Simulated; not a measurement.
A run. Input:

Input:
```yaml
crystal:
  lattice:
    - [3.5460907022, 0.0, 0.0]
    - [0.0, 10.5083058327, 0.0]
    - [0.0, 0.0, 3.3466468107]
  atoms:
    - { symbol: Pd, position: [0.0, 0.0, 0.5] }
    - { symbol: Pd, position: [0.5, 0.5, 0.0] }
    - { symbol: Cl, position: [0.6393345043, 0.6392583681, 0.5] }
    - { symbol: Cl, position: [0.3606654957, 0.3607416319, 0.5] }
    - { symbol: Cl, position: [0.8606654957, 0.1392583681, 0.0] }
    - { symbol: Cl, position: [0.1393345043, 0.8607416319, 0.0] }
kpoints:
  mp_grid: { grid: [6, 2, 7] }
  band_path:
    path:
      - [[0.0, 0.0, 0.0], [0.5, 0.0, 0.0], [0.5, 0.5, 0.0], [0.0, 0.5, 0.0], [0.0, 0.0, 0.0], [0.0, 0.0, 0.5], [0.5, 0.0, 0.5], [0.5, 0.5, 0.5], [0.0, 0.5, 0.5], [0.0, 0.0, 0.5]]  # Γ-X-S-Y-Γ-Z-U-R-T-Z
      - [[0.5, 0.0, 0.0], [0.5, 0.0, 0.5]]  # X-U
      - [[0.0, 0.5, 0.0], [0.0, 0.5, 0.5]]  # Y-T
      - [[0.5, 0.5, 0.0], [0.5, 0.5, 0.5]]  # S-R
      - [VBM, CBM]
    npoints: 6
basis: { xc_grid: 2 }
hamiltonian:
  xc: lda
  pseudopotentials: { kind: paw }
magnetization: { noncollinear: true, spin_orbit: true }
scf:
  n_extra_bands: 12
  convergence: { dr2_threshold: 0.0000000001 }
  occupations: { method: gaussian, width: 0.01 }
checkpoint: { write: soc.run }
output: { eigenvalues: true }
```

Output (shortened):

```
Pseudopotential: Pd, paw_fr, valence charge 18
Pseudopotential: Cl, paw_fr, valence charge 7
Functional definition: SPW92
non-collinear run that drives no moment, with spin-orbit …
Crystal: 6 atoms, lattice volume = 124.707 Å³
Basis set: ecut = 420 eV, 2431 PW (Γ), exchange–correlation on 48×144×48 points (8 copies of the dense FFT grid, shifted against one another)
Bands: 76, of which v1, the nominal top of the filled ones, is band 64 counted from 1 (63 counted from 0)
Symmetry: 8 space group operations + 8 with time reversal
k-points: 32 of 84
Projection manifold: j_resolved (fully-relativistic pseudo-atomic orbitals)
SCF iter   1: F=—  HF=-17873.039468 eV  |F-HF|=—  |Δ(HF+E_count)|=         —  Δρ=6.85e-2  dr2=2.60e0  dr2_m=0.00e0 (ungated)  ethr=3.10e-3  |M|=0.00e0 ∫|m|=0.00e0 μB  |m|>n=0.0e0 m-floor=0.0e0 τ_xc=0.0e0  β_m=0.30  ⟨swp⟩=9.4  Hψ=6158  notcnv=0  defer=4
preconditioner: auto → Resta (q_TF=auto, 2.441 Å⁻¹)
spin=Noncollinear: Resta preconditioning applied to the charge; magnetization (m_x, m_y, m_z) channels mix plain (no charge-response kernel on spin).
SCF iter   2: F=—  HF=-17872.566500 eV  |F-HF|=—  |Δ(HF+E_count)|=   4.73e-1  Δρ=4.73e-2  dr2=1.38e0  dr2_m=0.00e0 (ungated)  ethr=3.10e-3  |M|=0.00e0 ∫|m|=0.00e0 μB  |m|>n=0.0e0 m-floor=0.0e0 τ_xc=0.0e0  β_m=0.64  ⟨swp⟩=1.5  Hψ=1440  notcnv=0  defer=90
SCF iter   3: F=—  HF=-17872.049051 eV  |F-HF|=—  |Δ(HF+E_count)|=   5.17e-1  Δρ=7.03e-3  dr2=7.23e-2  dr2_m=0.00e0 (ungated)  ethr=2.16e-3  |M|=0.00e0 ∫|m|=0.00e0 μB  |m|>n=0.0e0 m-floor=0.0e0 τ_xc=0.0e0  β_m=0.61  ⟨swp⟩=2.1  Hψ=1803  notcnv=0  defer=148
SCF iter   4: F=—  HF=-17872.033473 eV  |F-HF|=—  |Δ(HF+E_count)|=   1.56e-2  Δρ=2.85e-3  dr2=1.44e-2  dr2_m=0.00e0 (ungated)  ethr=1.13e-4  |M|=0.00e0 ∫|m|=0.00e0 μB  |m|>n=0.0e0 m-floor=0.0e0 τ_xc=0.0e0  β_m=0.76  ⟨swp⟩=2.6  Hψ=2180  notcnv=0  defer=256
SCF iter   5: F=—  HF=-17872.030876 eV  |F-HF|=—  |Δ(HF+E_count)|=   2.60e-3  Δρ=8.08e-4  dr2=2.00e-3  dr2_m=0.00e0 (ungated)  ethr=2.25e-5  |M|=0.00e0 ∫|m|=0.00e0 μB  |m|>n=0.0e0 m-floor=0.0e0 τ_xc=0.0e0  β_m=0.87  ⟨swp⟩=2.9  Hψ=1811  notcnv=0  defer=256
SCF iter   6: F=—  HF=-17872.030435 eV  |F-HF|=—  |Δ(HF+E_count)|=   4.41e-4  Δρ=2.00e-4  dr2=6.94e-5  dr2_m=0.00e0 (ungated)  ethr=3.12e-6  |M|=0.00e0 ∫|m|=0.00e0 μB  |m|>n=0.0e0 m-floor=0.0e0 τ_xc=0.0e0  β_m=0.85  ⟨swp⟩=2.0  Hψ=1626  notcnv=0  defer=256
SCF iter   7: F=—  HF=-17872.030420 eV  |F-HF|=—  |Δ(HF+E_count)|=   1.54e-5  Δρ=3.68e-5  dr2=1.55e-6  dr2_m=0.00e0 (ungated)  ethr=1.08e-7  |M|=0.00e0 ∫|m|=0.00e0 μB  |m|>n=0.0e0 m-floor=0.0e0 τ_xc=0.0e0  β_m=0.92  ⟨swp⟩=2.0  Hψ=1723  notcnv=0  defer=256
SCF iter   8: F=—  HF=-17872.030545 eV  |F-HF|=—  |Δ(HF+E_count)|=   1.25e-4  Δρ=7.71e-6  dr2=9.10e-8  dr2_m=0.00e0 (ungated)  ethr=2.42e-9  |M|=0.00e0 ∫|m|=0.00e0 μB  |m|>n=0.0e0 m-floor=0.0e0 τ_xc=0.0e0  β_m=0.96  ⟨swp⟩=2.7  Hψ=1965  notcnv=0  defer=256
SCF iter  10: F=-17872.030545 eV  HF=-17872.030545 eV  |F-HF|=3.64e-12  |Δ(HF+E_count)|=  3.78e-10  Δρ=2.68e-7  dr2=6.82e-11  dr2_m=0.00e0 (ungated)  ethr=1.00e-12  |M|=0.00e0 ∫|m|=0.00e0 μB  |m|>n=0.0e0 m-floor=0.0e0 τ_xc=0.0e0  ⟨swp⟩=9.8  Hψ=4889  notcnv=0
SCF 1 converged in 10 iterations: F = -17872.030545 eV  dr2 = 6.82e-11
NSCF: frozen V_eff on 64 k-points
NSCF: frozen V_eff on 64 k-points
NSCF: frozen V_eff on 64 k-points
NSCF: frozen V_eff on 64 k-points
NSCF: frozen V_eff on 59 k-points
NSCF: frozen V_eff on 18 k-points
NSCF: frozen V_eff on 18 k-points
NSCF: frozen V_eff on 18 k-points
NSCF: frozen V_eff on 10 k-points
NSCF: frozen V_eff on 11 k-points
NSCF: frozen V_eff on 11 k-points
NSCF: frozen V_eff on 11 k-points
NSCF: frozen V_eff on 83 k-points
SCF converged after 10 iterations
Magnetization: |M| = 0.0000 μB,  M = (+0.0000, +0.0000, +0.0000) μB
Absolute magnetization: 0.0000 μB (∫|m|)
  site 0: m = (+0.0000, +0.0000, +0.0000) μB, |m| = 0.0000 μB  (R = 0.94 Å)
  site 1: m = (+0.0000, +0.0000, +0.0000) μB, |m| = 0.0000 μB  (R = 0.94 Å)
  site 2: m = (+0.0000, +0.0000, +0.0000) μB, |m| = 0.0000 μB  (R = 0.94 Å)
  site 3: m = (+0.0000, +0.0000, +0.0000) μB, |m| = 0.0000 μB  (R = 0.94 Å)
  site 4: m = (+0.0000, +0.0000, +0.0000) μB, |m| = 0.0000 μB  (R = 0.94 Å)
  site 5: m = (+0.0000, +0.0000, +0.0000) μB, |m| = 0.0000 μB  (R = 0.94 Å)
Free energy (F): -17872.030545 eV
Harris-Foulkes:  -17872.030545 eV  (|F-HF|=3.64e-12)
Internal energy: -17872.030545 eV  (E = F + TS)
E sigma→0 (E₀):  -17872.030545 eV
Fermi energy:    7.145603 eV
--- Per-component energies (eV) ---
  E_band       = -740.764430
  E_kinetic    = 1670.298311
  E_local      = -7366.119128  (includes V_loc(G=0)·N_el)
  E_nonlocal   = 566.507911
  E_hartree    = 2974.622100
  E_xc         = -756.139739
  E_vxc        = -904.727283  (∫ρ·V_xc dr)
  E_paw        = -9749.529383  (= ΣΔE_a)
  E_vpaw       = -655.968735  (= ΣTr[D̂ρ^β])
  E_aug_tail   = 0.000772  (compensation charges beyond the density's cutoff)
  E_ewald      = -5213.803046
  E_core_change = 2.131658  (= ΣΔE_core)
  E_smearing   =  0.000000  (= −TS)
  E_closure    =  0.000000  (closes the sum)
  Σ components = -17872.030545   (vs F -17872.030545, Δ=0.00e0)
  [band-id]    e_kinetic+e_local+e_nonlocal+2·e_hartree+e_vxc+e_vpaw+e_augmentation_tail = -740.763953   (vs E_band -740.764430, Δ=4.78e-4)
--- Band table (eV; the first three rows and the last of 32) ---
  k-point 0: bands = ["-77.0908", "-77.0908", "-77.0908", "-77.0908", "-46.0889", "-46.0889", "-46.0889", "-46.0889", "-41.8606", "-41.8606", "-41.8606", "-41.8606", "-41.0933", "-41.0933", "-41.0933", "-41.0933", "-9.3720", "-9.3720", "-8.9262", "-8.9262", …
  k-point 1: bands = ["-77.0905", "-77.0905", "-77.0905", "-77.0905", "-46.0903", "-46.0903", "-46.0903", "-46.0903", "-41.8634", "-41.8634", "-41.8634", "-41.8634", "-41.0936", "-41.0936", "-41.0936", "-41.0936", "-9.2332", "-9.2332", "-8.8133", "-8.8133", …
  k-point 2: bands = ["-77.0900", "-77.0900", "-77.0900", "-77.0900", "-46.0935", "-46.0935", "-46.0935", "-46.0935", "-41.8699", "-41.8699", "-41.8699", "-41.8699", "-41.0944", "-41.0944", "-41.0944", "-41.0944", "-8.8820", "-8.8820", "-8.5592", "-8.5592", …
  k-point 31: bands = ["-77.0892", "-77.0892", "-77.0892", "-77.0892", "-46.0973", "-46.0973", "-46.0973", "-46.0973", "-41.8748", "-41.8748", "-41.8748", "-41.8748", "-41.1019", "-41.1019", "-41.1019", "-41.1019", "-8.2479", "-8.2479", "-8.2479", "-8.2479", …
```

Cost: around 7 core-minutes (rough) on shared cores.

Space group Pnnm. The first step of the workflow began from a Materials Project structure, measured or hypothetical; the Crystallography Open Database files this formula in space group No. 58, but the cells were not matched. Its standing as an ambient phase is unchecked. Symmetry was held in the LDA relaxation; whether a distortion lowers the energy is not shown. No spin polarisation was allowed. A crystal of weakly bound chains computed without a dispersion correction: the cell and the soft elastic constants depend strongly on that.

Potentials: the later of the program's two PAW sets.

The program is a plane-wave DFT code.
